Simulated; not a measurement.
**Data sheet: InCo$_{3}$N (DFT)**

InCo₃N:
```yaml
crystal:
  lattice:
    - [3.79090, 0.00000, 0.00000]
    - [0.00000, 3.79090, 0.00000]
    - [0.00000, 0.00000, 3.79090]
  atoms:
    - { symbol: In, position: [0.00000, 0.00000, 0.00000] }
    - { symbol: Co, position: [0.50000, 0.50000, 0.00000] }
    - { symbol: Co, position: [0.00000, 0.50000, 0.50000] }
    - { symbol: Co, position: [0.50000, 0.00000, 0.50000] }
    - { symbol: N, position: [0.50000, 0.50000, 0.50000] }
```
The run is spin-polarised; directions of the spins, atom by atom: 0 ↑ ↑ ↑ 0.

Space group Pm-3m (No. 221), anti-perovskite; conventional cell a = b = c = 3.791 Å, α = β = γ = 90.00°.

Method: PBEsol (plane waves, PAW). Geometry: relaxed at this level of theory. Other levels are named where they apply.

### Cell and energy

```
Quantity                                                       Value
-----------------------------------------------------  -------------
Volume per atom                                             10.90 Å³
Density                                                   9.32 g/cm³
Formation energy from the elements (no fitted shifts)  -0.13 eV/atom
```

### Electronic structure

```
Property                                                                    Result
------------------------------------  --------------------------------------------
Electronic character                                             metallic (no gap)
Density of states at the Fermi level  0.62 states/eV per atom (mean over ±0.08 eV)
```

### Magnetism

```
Property                  Result
--------------  ----------------
Magnetic order     ferromagnetic
Net moment      0.51 μB per atom
```

### Mechanics

```
Item                                  Value
----------------------------------  -------
Bulk modulus (Birch–Murnaghan fit)  225 GPa
Pressure derivative B′                  4.8
```

The first step of the workflow began from a Materials Project structure, measured or hypothetical; the Crystallography Open Database copy checked does not list it. Whether it is the stable phase at ambient conditions was not checked. Symmetry was held in the PBEsol relaxation; whether a distortion lowers the energy is not shown. Spin order of the final state: ferromagnetic, chosen from 4 collinear starts compared on coarse meshes (ties went to the first, and starts can fall back to one state), not a proven ground state. No Hubbard U is applied. Point labels and valley counts follow the cell and symmetry of the run, lower than the named group. The references are the lowest solids computed at this level, not always the standard phases (solids in place of the gases). Scalar-relativistic: spin–orbit coupling is off unless named, which matters more the heavier the elements.

Potentials: the later of the program's two PAW sets.
